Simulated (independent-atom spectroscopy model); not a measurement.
**MgCo₆Ge₆: electron backscattering and penetration**

Material: MgCo₆Ge₆, density 7.832 g/cm³ (from a cell in the Crystallography Open Database). Monte Carlo simulation with 6000 electron tracks, free-atom Dirac elastic cross sections and the Joy-Luo stopping power; no straggling, secondaries or channelling.

Beam tilt 0° from the normal.

```
beam (keV)  backscatter coefficient  mean exit energy / beam energy  depth holding 99 % of tracks (nm)  median deposition depth (nm)  radius holding 90 % of exits (nm)
         2                     0.32                            0.69                                 33                           9.8                                 15
        10                     0.30                            0.69                                370                           120                                210
        30                     0.31                            0.69                               2300                           740                               1300
```

Run: 1.5 s of CPU time on 1 thread of Intel(R) Xeon(R) Processor @ 2.60GHz (shared host), peak memory 0.87 GiB.
